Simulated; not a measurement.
Input file for the program:

Input:
```yaml
crystal:
  lattice:
    - [0.0, 3.8851130672, 3.8851130672]
    - [3.8851130672, 0.0, 3.8851130672]
    - [3.8851130672, 3.8851130672, 0.0]
  atoms:
    - { symbol: Rb, position: [0.75, 0.75, 0.75] }
    - { symbol: Rb, position: [0.25, 0.25, 0.25] }
    - { symbol: S, position: [0.0, 0.0, 0.0] }
kpoints:
  mp_grid: { grid: [6, 6, 6] }
hamiltonian:
  xc: r2scan
  pseudopotentials: { kind: paw }
scf:
  occupations: { method: fixed }
checkpoint: { read: static.run }
output: { write_density: true, elf: true, volumetric_format: npy }
```

Output (shortened):

```
Pseudopotential: Rb, paw, valence charge 9
Pseudopotential: S, paw, valence charge 6
Functional definition: r2SCAN
Crystal: 3 atoms, lattice volume = 117.285 Å³
Basis set: ecut = 500 eV, 2975 PW (Γ), exchange–correlation on 180×180×180 points (64 copies of the dense FFT grid, shifted against one another)
Bands: 16, of which v1, the nominal top of the filled ones, is band 12 counted from 1 (11 counted from 0)
Symmetry: 48 space group operations
Space group: Fm-3m (ITA 225), of the structure as read, at distance tolerance 4.9e-5 Å
k-points: 16 of 216
Stability of the state it starts from, as read at its close in the unpolarized treatment …
iter 1 solved again at ethr=1.79e-7 eV; its pass at ethr=3.10e-3 eV (dr2=4.30e-5 eV) is discarded
SCF iter   1: F=—  HF=-7465.447492 eV  |F-HF|=—  |Δ(HF+E_count)|=         —  Δρ=5.89e-7  dr2=3.85e-10  dr2_τ=6.89e-11  ethr=1.79e-7  ⟨swp⟩=3.8  Hψ=2095  notcnv=0  defer=29
preconditioner: auto → none
SCF iter   2: F=-7465.447492 eV  HF=-7465.447492 eV  |F-HF|=2.42e-10  |Δ(HF+E_count)|=   1.82e-8  Δρ=4.08e-7  dr2=3.29e-10  dr2_τ=4.38e-11  ethr=1.60e-12  ⟨swp⟩=9.7  Hψ=1679  notcnv=0
SCF 1 converged in 2 iterations: F = -7465.447492 eV  dr2 = 3.29e-10
SCF converged after 2 iterations
Free energy (F): -7465.447492 eV
Harris-Foulkes:  -7465.447492 eV  (|F-HF|=2.42e-10)
Internal energy: -7465.447492 eV  (E = F + TS)
E sigma→0 (E₀):  -7465.447492 eV
Fermi energy:    2.958860 eV
--- Per-component energies (eV) ---
  E_band       = -187.906290
  E_kinetic    = 493.791970
  E_local      = -1292.124323  (includes V_loc(G=0)·N_el)
  E_nonlocal   = 372.361106
  E_hartree    = 347.658577
  E_xc         = -342.503405
  E_vxc        = -398.367233  (∫ρ·V_xc dr)
  E_paw        = -5878.986070  (= ΣΔE_a)
  E_vpaw       = -79.946555  (= ΣTr[D̂ρ^β])
  E_aug_tail   = 0.000000  (compensation charges beyond the density's cutoff)
  E_vtau       = 21.061497  (kinetic-family band-sum trace: ∫τ·v_τ [+ j·A + Jᵃ·Aᵃ] dr)
  E_ewald      = -1165.241726
  E_core_change = -0.403622  (= ΣΔE_core)
  E_smearing   =  0.000000  (= −TS)
  E_closure    =  0.000000  (closes the sum)
  Σ components = -7465.447492   (vs F -7465.447492, Δ=0.00e0)
  [band-id]    e_kinetic+e_local+e_nonlocal+2·e_hartree+e_vxc+e_vpaw+e_augmentation_tail+e_vtau = -187.906384   (vs E_band -187.906290, Δ=-9.42e-5)
--- Band table (eV; the first three rows and the last of 16) ---
  k-point 0: bands = ["-24.2393", "-24.1244", "-7.9312", "-7.9312", "-7.9312", "-7.5617", "-7.5617", "-7.5617", "-7.1214", "2.5889", "2.5889", "2.5889", "5.3191", "8.1153", "8.1153", "10.0687"]
  k-point 1: bands = ["-24.2312", "-24.1318", "-7.9384", "-7.9107", "-7.9107", "-7.7575", "-7.5907", "-7.5907", "-6.9111", "2.5031", "2.6389", "2.6389", "5.8283", "8.2145", "8.2145", "9.4805"]
  k-point 2: bands = ["-24.2095", "-24.1521", "-8.0987", "-7.8517", "-7.8517", "-7.8150", "-7.6667", "-7.6667", "-6.6828", "2.4572", "2.7419", "2.7419", "6.7588", "8.4993", "8.4993", "8.7807"]
  k-point 15: bands = ["-24.1893", "-24.1703", "-8.4614", "-8.0676", "-7.9081", "-7.6413", "-7.4876", "-7.4622", "-6.5847", "2.4192", "2.7826", "2.9536", "6.4522", "8.4378", "8.8715", "9.7585"]
```

Cost: around 5 core-seconds (rough) on shared cores.

The first step of the workflow began from a Materials Project structure, measured or hypothetical; the Crystallography Open Database files this formula in space group No. 225, but the cells were not matched. Its standing as an ambient phase is unchecked. Symmetry was held in the r²SCAN relaxation; its stability against distortions is not shown here. Spin–orbit coupling is left out wherever it is not named.

Potentials: the later of the program's two PAW sets.

The program is a plane-wave DFT code.
